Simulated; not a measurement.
Cd$_{3}$Ag: distorted cells

Level of theory: DFT PBEsol, scalar-relativistic, plane waves, PAW.

Settings: cutoff 420 eV, Γ-centred mesh 15×15×6 on the computed 4-atom cell, Gaussian smearing of 0.10 eV; no spin polarisation.

Reference cell:

```yaml
crystal:
  lattice:
    - [3.10501, 0.00000, 0.00000]
    - [-1.55251, 2.68902, 0.00000]
    - [0.00000, 0.00000, 9.64634]
  atoms:
    - { symbol: Cd, position: [0.00000, 0.00000, 0.50000] }
    - { symbol: Cd, position: [0.66667, 0.33333, 0.23781] }
    - { symbol: Cd, position: [0.66667, 0.33333, 0.76219] }
    - { symbol: Ag, position: [0.00000, 0.00000, 0.00000] }
```

Each variant moves atoms of this cell by the vectors given, if any (Å), and then applies a symmetric strain (tensor components, Cartesian axes). The reference cell isn't relaxed at this level. Energies are per atom at zero smearing, counted from the lowest variant. Pressure is positive in compression.

1. strain (xx yy zz yz xz xy, %) -1.82 -1.82 1.18 0.00 0.00 0.00; moves: Cd2 (0.000, 0.000, -0.042); Cd3 (0.000, 0.000, 0.042)
2. strain (xx yy zz yz xz xy, %) 1.60 1.60 0.10 0.00 0.00 0.00; moves: Cd2 (0.000, 0.000, -0.141); Cd3 (0.000, 0.000, 0.141)
3. strain (xx yy zz yz xz xy, %) -3.68 -3.68 -0.68 0.00 0.00 0.00; moves: Cd2 (0.000, 0.000, -0.141); Cd3 (0.000, 0.000, 0.141)
4. strain (xx yy zz yz xz xy, %) 2.71 2.71 1.21 0.00 0.00 0.00; moves: Cd2 (0.000, 0.000, -0.085); Cd3 (0.000, 0.000, 0.085)

```tsv
variant	ΔE (meV/atom)	P (GPa)	largest force (eV/Å)	space group
1	0.0	-0.73	0.18	P-6m2
2	31.8	-2.94	0.59	P-6m2
3	43.6	6.06	1.02	P-6m2
4	38.8	-5.34	0.22	P-6m2
```

Cost: 4 timed runs behind this (PBEsol single point; inputs of 4 atoms) needed 8.5 to 9.4 s of wall time each, on one thread (processor not recorded). The program was a development build.
